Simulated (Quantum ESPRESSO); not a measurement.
Rb$_{2}$NaAlF$_{6}$, space group I4/mmm (No. 139):

```
AlNaRb2F6
1.0
    0.00000     4.26689     4.14015
    4.26689     0.00000     4.14015
    4.26689     4.26689     0.00000
Rb Na Al F
2 1 1 6
Cartesian
  6.40033   6.40033   6.21022
  2.13344   2.13344   2.07007
  4.26689   4.26689   4.14015
  0.00000   0.00000   0.00000
  1.85344   4.26689   4.14015
  6.68033   4.26689   4.14015
  4.26689   1.85344   4.14015
  4.26689   6.68033   4.14015
  4.26689   4.26689   1.83982
  4.26689   4.26689   6.44048
```
The cell was made here from a computed Materials Project entry: strained by -2 % along the cube axis and by +1 % across it, atoms relaxed (PBE without dispersion, pw.x of a modified build of Quantum ESPRESSO, symmetry kept). The parent is Rb2NaAlF6 in Fm-3m; whether this form has been observed was not checked. Stability against distortions was not tested.

```json
[
 {"site": "Rb", "Wyckoff letter": "d", "site symmetry": "-4m2"},
 {"site": "Na", "Wyckoff letter": "b", "site symmetry": "4/mmm"},
 {"site": "Al", "Wyckoff letter": "a", "site symmetry": "4/mmm"},
 {"site": "F1", "Wyckoff letter": "h", "site symmetry": "m2m"},
 {"site": "F2", "Wyckoff letter": "e", "site symmetry": "4mm"}
]
```

Cores are frozen. Against all-electron runs on small test molecules, this scheme's |Vzz| missed by −7 % on Al, −6 to +4 % (−29 % in KF) on F. Na had no test against all-electron runs.

Task: Where does symmetry force the field gradient to vanish or to be axial, and what does the PAW reconstruction of the field gradient on a scalar-relativistic PBE ground state (Quantum ESPRESSO, JTH datasets) give?

Result: 
```tsv
site	by symmetry	Vzz (a.u.)	η_Q
Rb	axial, η = 0 (an axis of order 3 or more)	under 0.02	–
Na	axial, η = 0 (an axis of order 3 or more)	-0.061	0.00
Al	axial, η = 0 (an axis of order 3 or more)	-0.025	0.00
F1	η is free	0.725	0.04
F2	axial, η = 0 (an axis of order 3 or more)	0.718	0.00
```
